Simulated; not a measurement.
In r²SCAN+D4 in a plane-wave PAW code, YBrO in the tetragonal phase (P4/nmm; Y on 2c, Br on 2c, O on 2a) relaxes to a = 3.833 Å, c = 8.363 Å. O has 4 nearest neighbours from 2.22 Å (tetrahedral). Its formation energy from the elements is -3.25 eV/atom, with no fitted shifts.

The Kohn–Sham gap is 5.01 eV (direct). The valence maximum lies at Γ and the conduction minimum at Γ. HSE06 on the same cell gives 5.69 eV. Gap from r²SCAN+D4 with spin–orbit coupling: 4.91 eV. Electrons at the band edge weigh 0.50, 0.50, 1.5 mₑ (principal values). The hole mass is 0.42, 2.2, 2.2 mₑ (principal values).

An equation-of-state fit gives a bulk modulus of 20.6 GPa. Bader charges are Y +2.19, Br -0.78, O -1.41 e.

The first step of the workflow began from a Materials Project structure, measured or hypothetical; the Crystallography Open Database copy checked does not list it. Whether it is the stable phase at ambient conditions was not checked. The cell was relaxed with r²SCAN+D4 under the symmetry of its start; whether a distortion lowers the energy is not shown. No spin polarisation was allowed. The references are the lowest solids computed at this level, not always the standard phases (solids in place of the gases). Spin–orbit coupling is left out wherever it is not named.

Potentials: the later of the program's two PAW sets.
